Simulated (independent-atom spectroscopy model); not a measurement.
# Ion backscattering of MgCoF₆

Material: MgCoF₆, density 3.389 g/cm³ (from a DFT-relaxed cell). Simulated ion backscattering from a thin film (Rutherford cross sections with L'Ecuyer screening, mean atomic weights, no energy loss or resonances); ideal resolution, and atoms about as light as the ion give no peak.

Input settings:

```yaml
task: "rbs"
elements: ["Mg", "Co", "F"]
counts: [1, 1, 6]
density: 3.389   # g/cm^3
ion: "He"
ion_energy: 1.5   # MeV
scattering_angle: 160   # deg
```

Conditions: 1.5 MeV ⁴He ions, scattering angle 160°.

| energy (keV) | assignment | relative intensity | kinematic factor | cross section (b/sr) |
| --- | --- | --- | --- | --- |
| 654 | F | 62.0 | 0.4360 | 0.182 |
| 787 | Mg | 19.0 | 0.5247 | 0.334 |
| 1152 | Co | 100.0 | 0.7681 | 1.76 |

Task: How do the shares of the listed intensity compare with the atomic fractions?

Result: Co: 55.3 % of the intensity, 12.5 % of the atoms; F: 34.3 % of the intensity, 75.0 % of the atoms; Mg: 10.5 % of the intensity, 12.5 % of the atoms. The Rutherford cross section grows roughly as Z².
